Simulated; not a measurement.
FSi:
```xyz
4
Lattice="3.9666 0.0000 0.0000 -1.9833 3.4352 0.0000 0.0000 0.0000 34.0000" Properties=species:S:1:pos:R:3 pbc="T T F"
Si     0.0000     2.2901    16.6498
Si     1.9833     1.1451    17.3502
F      0.0000     2.2901    15.0216
F      1.9833     1.1451    18.9784
```
The layer is periodic in x and y and isolated along z.

Relaxed with PBE.

Task: All from PBE (plane waves, PAW), unless another level is named. Give the electron affinity (Kohn–Sham).

Result: 5.76 eV.

Task: Predict the hole effective mass, in the valley at Γ.

Result: band 1: 0.68 mₑ; band 2: 0.10 mₑ.

Task: What about the ionisation potential (Kohn–Sham)?

Result: 6.44 eV.

Task: Next, the electron effective mass, in the valley at Γ?

Result: 0.16 mₑ.

Space group P-3m1 (capped honeycomb (chair)-type). The layer was typed in or built on a layer type; whether it exists free-standing was not checked. The cell was relaxed with PBE under the symmetry of its start; whether a distortion lowers the energy is not shown.

Potentials: the earlier of the program's two PAW sets.

Edges and masses are those of Kohn–Sham bands, whose gap is no quasiparticle gap.
